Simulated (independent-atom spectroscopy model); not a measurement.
**Angle-resolved photoemission from 0.42 nm CeO₂ on Si**

Calculated: angle-resolved photoelectron peak ratio of a uniform film on a substrate, with effective attenuation lengths from TPP-2M inelastic mean free paths (nominal band gaps) corrected for elastic scattering by the single-scattering albedo, Dirac-Hartree-Slater cross sections, magic-angle geometry in the dipole approximation. Angles are from the surface normal. Film CeO₂ (6.74 g/cm³) on Si (2.33 g/cm³), photon energy 1486.7 eV, peaks Ce 3d5/2 (film) and Si 2s (substrate).

Attenuation lengths: 0.979 nm for the film peak in the film, 1.86 nm for the substrate peak in the film and 2.75 nm in the substrate.

The ratio is R = R∞·[1 − exp(−d/(L_f cos θ))]/exp(−d/(L_s cos θ)), with L_f and L_s the first two lengths and R∞ = 5.230 the ratio of the bulk signals, which holds the third.

```csv
emission angle (°),film/substrate ratio
0,2.29
10,2.32
20,2.44
30,2.65
40,3.01
45,3.27
50,3.62
55,4.08
```
